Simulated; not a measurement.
TiC (rock salt), relaxed and computed with several functionals (plane waves, PAW).

```tsv
functional	a (Å)	ΔH_f (eV/atom)	B₀ by P(V) fit (GPa)
PBEsol	4.293	-0.91	267
PBE	4.333	-0.83	250
r²SCAN	4.329	-0.98	262
```

All cells were relaxed under the symmetry of their starts (and spin orders); stability against distortions was not tested throughout. Named crystals with no word on spin ran without spin polarisation.

Potentials: the earlier of the program's two PAW sets. The files were generated under PBE; for other functionals the program regenerates the frozen cores, and for LDA and PBEsol the local potential too.

The program is a plane-wave DFT code.

Formation energies count from the lowest solids of the elements computed at the same level, not from gases.
